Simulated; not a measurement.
Cu₃Si, in the lowest among the structures calculated here: P6₃/mmc (No. 194), hP8; a = b = 5.115 Å, c = 4.080 Å, α = β = 90.00°, γ = 120.00°; Si 2d (0.667, 0.333, 0.250); Cu 6h (0.168, 0.335, 0.250). This simple ordered cell is a hypothetical form: the known η phase of Cu₃Si has a more complex, trigonal-based structure, which was not calculated. Computed with PBEsol (plane waves to 420 eV, PAW, scalar-relativistic). Element references, the lowest calculated here: Si (Fd-3m), Cu (Fm-3m).

Total energies (eV/atom, σ → 0; comparable only within this code, potentials and settings):

```json
[
 {"phase": "Cu3Si (P6₃/mmc)", "E (eV/atom)": "-5097.060"},
 {"phase": "Si (Fd-3m)", "E (eV/atom)": "-621.492"},
 {"phase": "Cu (Fm-3m)", "E (eV/atom)": "-6588.774"}
]
```

Question: What is the formation energy of this P6₃/mmc form of Cu3Si from the elements?

Answer: E_f = -5097.060 − [3 × (-6588.774) + 1 × (-621.492)] / 4 = -0.11 eV/atom (-0.4 eV per formula unit).

Static energies, no anion corrections, no zero-point energy. Values are rounded to 0.01 eV/atom. The compounds carry no spin polarisation.
